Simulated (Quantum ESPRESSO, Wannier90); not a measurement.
# Wannier functions of ZrSi (Pnma)

Cell from Materials Project (mp-893), symmetrised, no further relaxation. COD (Crystallography Open Database) has the formula in 2 space groups, this one among them (matched by group alone). Method: PBEsol plane waves in Quantum ESPRESSO 7.5 (PseudoDojo norm-conserving files, 53 Ry, no spin polarisation, no spin-orbit coupling), Bloch states on a 4×4×4 mesh through Γ, Wannier90 4.0.1. Density: 6×8×6 mesh, cold smearing 0.01 Ry.

On the energy scale of pw.x, whose zero is arbitrary, the Fermi level lies at 13.47 eV.

Input w.win:

```
num_bands = 4
num_wann = 4
exclude_bands = 1-16,21-91
num_iter = 1000
conv_tol = 1.0e-6
conv_window = 4
write_hr = true
write_u_matrices = true
auto_projections = true
begin unit_cell_cart
ang
    7.0073000000    0.0000000000    0.0000000000
    0.0000000000    3.7927400000    0.0000000000
    0.0000000000    0.0000000000    5.3171300000
end unit_cell_cart
begin atoms_frac
Zr   0.1752300000  0.2500000000  0.1245600000
Zr  -0.1752300000 -0.2500000000 -0.1245600000
Zr   0.3247700000 -0.2500000000 -0.3754400000
Zr  -0.3247700000  0.2500000000  0.3754400000
Si   0.0426900000  0.2500000000 -0.3630600000
Si  -0.0426900000 -0.2500000000  0.3630600000
Si   0.4573100000 -0.2500000000  0.1369400000
Si  -0.4573100000  0.2500000000 -0.1369400000
end atoms_frac
mp_grid = 4 4 4
begin kpoints
0.0000000000 0.0000000000 0.0000000000
0.0000000000 0.0000000000 0.2500000000
0.0000000000 0.0000000000 0.5000000000
... (61 more lines: the 4x4x4 mesh through Gamma)
end kpoints
```

Input of pw2wannier90.x that gives the overlap and projection files (equivalent; here they were cut from one run over all bands):

```
&inputpp
  outdir = './out'
  prefix = 'pwscf'
  seedname = 'w'
  write_amn = .true.
  write_mmn = .true.
  scdm_proj = .true.
  scdm_entanglement = 'isolated'
/
```

Output w.wout (banner and timings cut):

```
                                    ------
                                    SYSTEM
                                    ------

                              Lattice Vectors (Ang)
                    a_1     7.007300   0.000000   0.000000
                    a_2     0.000000   3.792740   0.000000
                    a_3     0.000000   0.000000   5.317130

                   Unit Cell Volume:     141.31266  (Ang^3)

                        Reciprocal-Space Vectors (Ang^-1)
                    b_1     0.896663   0.000000   0.000000
                    b_2     0.000000   1.656635   0.000000
                    b_3     0.000000   0.000000   1.181687

 *----------------------------------------------------------------------------*
 |   Site       Fractional Coordinate          Cartesian Coordinate (Ang)     |
 +----------------------------------------------------------------------------+
 | zr   1   0.17523   0.25000   0.12456   |    1.22789   0.94818   0.66230    |
 | zr   2  -0.17523  -0.25000  -0.12456   |   -1.22789  -0.94818  -0.66230    |
 | zr   3   0.32477  -0.25000  -0.37544   |    2.27576  -0.94818  -1.99626    |
 | zr   4  -0.32477   0.25000   0.37544   |   -2.27576   0.94818   1.99626    |
 | si   1   0.04269   0.25000  -0.36306   |    0.29914   0.94818  -1.93044    |
 | si   2  -0.04269  -0.25000   0.36306   |   -0.29914  -0.94818   1.93044    |
 | si   3   0.45731  -0.25000   0.13694   |    3.20451  -0.94818   0.72813    |
 | si   4  -0.45731   0.25000  -0.13694   |   -3.20451   0.94818  -0.72813    |
 *----------------------------------------------------------------------------*
                                ------------
                                K-POINT GRID
                                ------------

             Grid size =  4 x  4 x  4      Total points =   64

 *---------------------------------- MAIN ------------------------------------*
 |  Number of Wannier Functions               :                 4             |
 |  Number of Objective Wannier Functions     :                 4             |
 |  Number of input Bloch states              :                 4             |
 |  Output verbosity (1=low, 5=high)          :                 1             |
 |  Timing Level (1=low, 5=high)              :                 1             |
 |  Optimisation (0=memory, 3=speed)          :                 3             |
 |  Length Unit                               :               Ang             |
 |  Post-processing setup (write *.nnkp)      :                 F             |
 |  Using Gamma-only branch of algorithms     :                 F             |
 *----------------------------------------------------------------------------*
 *------------------------------- WANNIERISE ---------------------------------*
 |  Total number of iterations                :              1000             |
 |  Number of CG steps before reset           :                 5             |
 |  Trial step length for line search         :             2.000             |
 |  Convergence tolerence                     :         0.100E-05             |
 |  Convergence window                        :                 4             |
 |  Iterations between writing output         :                 1             |
 |  Iterations between backing up to disk     :               100             |
 |  Write r^2_nm to file                      :                 F             |
 |  Write xyz WF centres to file              :                 F             |
 |  Write on-site energies <0n|H|0n> to file  :                 F             |
 |  Use guiding centre to control phases      :                 F             |
 |  Use phases for initial projections        :                 F             |
 *----------------------------------------------------------------------------*
 *-------------------------------- PLOTTING ----------------------------------*
 |  Plotting Hamiltonian in WF basis          :                 T             |
 *----------------------------------------------------------------------------*

       ... (k-mesh section left out)

 Starting a new Wannier90 calculation ...

 Reading overlaps from w.mmn

 Reading projections from w.amn

 *------------------------------- WANNIERISE ---------------------------------*
 +--------------------------------------------------------------------+<-- CONV
 | Iter  Delta Spread     RMS Gradient      Spread (Ang^2)            |<-- CONV
 +--------------------------------------------------------------------+<-- CONV

 ------------------------------------------------------------------------------
 Initial State
  WF centre and spread    1  (  0.215144,  0.851473, -2.124221 )     4.21297731
  WF centre and spread    2  ( -3.288506,  1.044897, -0.534344 )     4.21297731
  WF centre and spread    3  (  3.292382, -1.130088,  0.509654 )     2.79969010
  WF centre and spread    4  ( -0.211268, -0.766282,  2.148911 )     2.79969010
  Sum of centres and spreads (  0.007751, -0.000000,  0.000000 )    14.02533482

      0     0.140E+02     0.0000000000       14.0253348189  <-- CONV
        O_D=      0.1917958 O_OD=      2.2650362 O_TOT=     14.0253348 <-- SPRD
 ------------------------------------------------------------------------------
      1    -0.708E+00     1.0273695200       13.3169365593  <-- CONV
        O_D=      0.1887794 O_OD=      1.5596544 O_TOT=     13.3169366 <-- SPRD
      2    -0.400E+00     0.9042190406       12.9168100843  <-- CONV
        O_D=      0.1476613 O_OD=      1.2006460 O_TOT=     12.9168101 <-- SPRD
      3    -0.282E+00     0.7276591160       12.6351139435  <-- CONV
        O_D=      0.1722708 O_OD=      0.8943404 O_TOT=     12.6351139 <-- SPRD
      4    -0.233E+00     0.7537581363       12.4021871360  <-- CONV
        O_D=      0.1755721 O_OD=      0.6581122 O_TOT=     12.4021871 <-- SPRD
      5    -0.145E+00     0.6227171165       12.2568649348  <-- CONV
        O_D=      0.1526495 O_OD=      0.5357127 O_TOT=     12.2568649 <-- SPRD
       ... (lines left out)
     21    -0.381E-06     0.0010577397       12.1591804571  <-- CONV
        O_D=      0.1248522 O_OD=      0.4658255 O_TOT=     12.1591805 <-- SPRD
     22    -0.201E-06     0.0007955510       12.1591802565  <-- CONV
        O_D=      0.1248506 O_OD=      0.4658269 O_TOT=     12.1591803 <-- SPRD
     23    -0.731E-07     0.0004917941       12.1591801834  <-- CONV
        O_D=      0.1248504 O_OD=      0.4658270 O_TOT=     12.1591802 <-- SPRD
             <<<     Delta < 1.000E-06  over  4 iterations     >>>
             <<< Wannierisation convergence criteria satisfied >>>
 Final State
  WF centre and spread    1  (  0.246144,  0.948198, -2.037029 )     3.03973348
  WF centre and spread    2  ( -3.257506,  0.948172, -0.621536 )     3.03973348
  WF centre and spread    3  (  3.257505, -0.948198,  0.621537 )     3.03985661
  WF centre and spread    4  ( -0.246145, -0.948172,  2.037028 )     3.03985661
  Sum of centres and spreads ( -0.000001,  0.000000,  0.000000 )    12.15918018

         Spreads (Ang^2)       Omega I      =    11.568502769
        ================       Omega D      =     0.124850368
                               Omega OD     =     0.465827047
    Final Spread (Ang^2)       Omega Total  =    12.159180183
```
